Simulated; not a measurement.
Si in space group P6_3/mmc (No. 194; Si on 4f) under volume change, plane-wave PAW PBEsol, shape and atoms relaxed at each volume.

```json
[
 {"V (Å³/atom)": "18.232", "E − E(relaxed) (meV/atom)": "?", "P (GPa)": "?", "gap on the k-mesh (eV)": "?"},
 {"V (Å³/atom)": "18.833", "E − E(relaxed) (meV/atom)": "23.5", "P (GPa)": "6.61", "gap on the k-mesh (eV)": "0.15"},
 {"V (Å³/atom)": "19.434", "E − E(relaxed) (meV/atom)": "5.6", "P (GPa)": "3.05", "gap on the k-mesh (eV)": "0.23"},
 {"V (Å³/atom)": "20.035", "E − E(relaxed) (meV/atom)": "0.0", "P (GPa)": "0.00", "gap on the k-mesh (eV)": "0.29"},
 {"V (Å³/atom)": "20.636", "E − E(relaxed) (meV/atom)": "?", "P (GPa)": "?", "gap on the k-mesh (eV)": "?"},
 {"V (Å³/atom)": "21.237", "E − E(relaxed) (meV/atom)": "19.1", "P (GPa)": "-4.82", "gap on the k-mesh (eV)": "0.41"},
 {"V (Å³/atom)": "21.838", "E − E(relaxed) (meV/atom)": "40.8", "P (GPa)": "-6.71", "gap on the k-mesh (eV)": "0.46"}
]
```

Task: Fill in the missing entries.

Result: 
- 20.636, E − E(relaxed) (meV/atom): 5.0
- 20.636, P (GPa): -2.60
- 20.636, gap on the k-mesh (eV): 0.36
- 18.232, E − E(relaxed) (meV/atom): 55.9
- 18.232, P (GPa): 10.77
- 18.232, gap on the k-mesh (eV): 0.07

Task: What does a third-order Birch–Murnaghan fit give for V₀, B₀ and B′?

Result: V₀ = 20.04 Å³/atom, B₀ = 93.6 GPa, B′ = 4.2.

The workflow started from a Materials Project entry (that database holds measured and hypothetical structures alike); the Crystallography Open Database copy checked does not list it. It is not the phase usual at ambient conditions (space group No. 227). The cell was relaxed with PBEsol under the symmetry of its start; its stability against distortions is not shown here.

Potentials: the later of the program's two PAW sets.
